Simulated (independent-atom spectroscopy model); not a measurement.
**X-ray reflectivity of VO₂ / Si / Ir / CuO / SiO₂**

Model calculation of the specular X-ray reflectivity by Parratt recursion with Névot-Croce roughness and Henke factors; no beam divergence or background; θ is the grazing angle of incidence, not 2θ. Photon energy 17479.3 eV; layers from the top.

```tsv
layer	density (g/cm³)	thickness (nm)	roughness of its top (nm)
VO₂	4.19	3.28	0.3
Si	2.3	7.49	0.39
Ir	19.27	34.7	0.89
CuO	5.49	42.3	0.51
SiO₂	2.2	substrate	0.94
```

```csv
θ (°),log₁₀ R
0.06,-0.01
0.07,-0.01
0.08,-0.01
0.09,-0.01
0.1,-0.02
0.11,-0.02
0.12,-0.03
0.13,-0.04
0.14,-0.06
0.15,-0.08
0.16,-0.11
0.17,-0.14
0.18,-0.15
0.19,-0.14
0.2,-0.14
0.21,-0.13
0.22,-0.14
0.23,-0.16
0.24,-0.20
0.25,-0.27
0.26,-0.43
0.27,-0.66
0.28,-0.95
0.29,-1.18
0.3,-1.37
0.31,-1.71
0.32,-1.81
0.33,-1.61
0.34,-1.70
0.35,-1.90
0.36,-1.81
0.37,-1.59
0.38,-1.73
0.39,-1.98
0.4,-1.97
0.41,-1.79
0.42,-1.95
0.43,-2.37
0.44,-2.53
0.45,-2.31
0.46,-2.36
0.47,-2.92
0.48,-4.09
0.49,-3.70
0.5,-3.15
0.51,-2.98
0.52,-3.04
0.53,-3.31
0.54,-4.26
0.55,-3.21
0.56,-2.84
0.57,-2.92
0.58,-3.32
0.59,-4.02
0.6,-3.22
0.61,-3.09
0.62,-3.33
0.63,-4.09
0.64,-4.53
0.65,-3.78
```

The reflectivity stays below one half from 0.26° on. Away from its ends the grid shows 8 minima deeper than 0.02 in log₁₀ R, and log₁₀ R is -3.8 at 0.65°. Above the critical angle this step would barely resolve the fastest fringes.
